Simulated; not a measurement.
Formation energies at 0 K from r²SCAN in a plane-wave PAW code, against the elements in the same set-up, with no fitted corrections:

```
phase                                         ΔH_f (eV/atom)
--------------------------------------------  --------------
IrRh, R-3m (Ir on 3a, Rh on 3b)                       -0.023
IrRh3, I4/mmm (Ir on 2a, Rh on 4d, Rh on 2b)          -0.018
```

Is Ir3Rh, I4/mmm (Ir on 4d, Ir on 2b, Rh on 2a) stable against these phases and the elements? Estimate its formation energy too.

Its ΔH_f is -0.018 eV/atom. The lowest competing mixture is 0.50 IrRh + 0.50 Ir (fractions of atoms) at -0.011 eV/atom, so it lies 7 meV/atom below it and is stable within this set. The full set behind this holds at least three quarters of the ordered compounds of these elements in the selection from the Crystallography Open Database that was checked; others could change the result.

Standing as an ambient phase not checked: Ir3Rh, I4/mmm (Ir on 4d, Ir on 2b, Rh on 2a); IrRh, R-3m (Ir on 3a, Rh on 3b); IrRh3, I4/mmm (Ir on 2a, Rh on 4d, Rh on 2b). Perhaps ordered models of mixed-site phases: IrRh, R-3m (Ir on 3a, Rh on 3b). All cells were relaxed under the symmetry of their starts (and spin orders); stability against distortions was not tested throughout. Rows with no word on spin ran without spin polarisation. Scalar-relativistic: spin–orbit coupling is off unless named, which matters more the heavier the elements.

Potentials: the later of the program's two PAW sets.

Formation energies count from the lowest solids of the elements computed at the same level, not from gases.
